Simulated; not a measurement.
Problem. Monolayer Ru (flat honeycomb-type, P6/mmm in the vacuum cell, 2 atoms) is relaxed with plane-wave PAW r²SCAN+D4. What in-plane lattice constant results?

Solution. a = 3.917 Å.

Electronic character: metallic. Work function: 5.78 eV. Gap with spin–orbit coupling: none.

The layer was typed in or built on a layer type; whether it exists free-standing was not checked. It is flat by the symmetry kept. The r²SCAN+D4 relaxation kept the symmetry of its start; whether a distortion lowers the energy is not shown. The workflow began spin-polarised and lost its moments. The pairwise dispersion correction was not fitted to metals. Spin–orbit coupling is left out wherever it is not named.

Potentials: the later of the program's two PAW sets.
